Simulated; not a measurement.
InPt$_{3}$C (anti-perovskite, space group No. 221) at seven volumes, plane-wave PAW PBEsol, scaled uniformly. One row is withheld.

```
V (Å³/atom)  P (GPa)
-----------  -------
13.459         26.35
13.903         15.95
14.347          7.26
14.791          0.00
15.234             ?
15.678        -11.08
16.122        -15.25
```

**Question.** Fit the shown pressures and predict the withheld one.

**Answer.** Third-order Birch–Murnaghan: P = (3/2)B₀(x^(7/2) − x^(5/2))[1 + (3/4)(B′ − 4)(x − 1)] with x = (V₀/V)^(2/3). Least squares on the six rows gives V₀ = 14.792 Å³/atom, B₀ = 220.0 GPa, B′ = 5.03. At V = 15.234, x = 0.9806 and P = -6.02 GPa. The run itself gave -6.05 GPa.

Space group Pm-3m (anti-perovskite). The start of the workflow was typed in or built on a structure type; neither database checked (COD, Materials Project) lists it. Whether it is the stable phase at ambient conditions was not checked. Symmetry was held in the PBEsol relaxation. At this level the phase is dynamically unstable (imaginary phonons). No spin polarisation was allowed. Its formation energy is positive at this level, so the cell may be metastable or incomplete. Scalar-relativistic: spin–orbit coupling is off unless named, which matters more the heavier the elements.

Potentials: the earlier of the program's two PAW sets. The files were generated under PBE; for other functionals the program regenerates the frozen cores, and for LDA and PBEsol the local potential too.
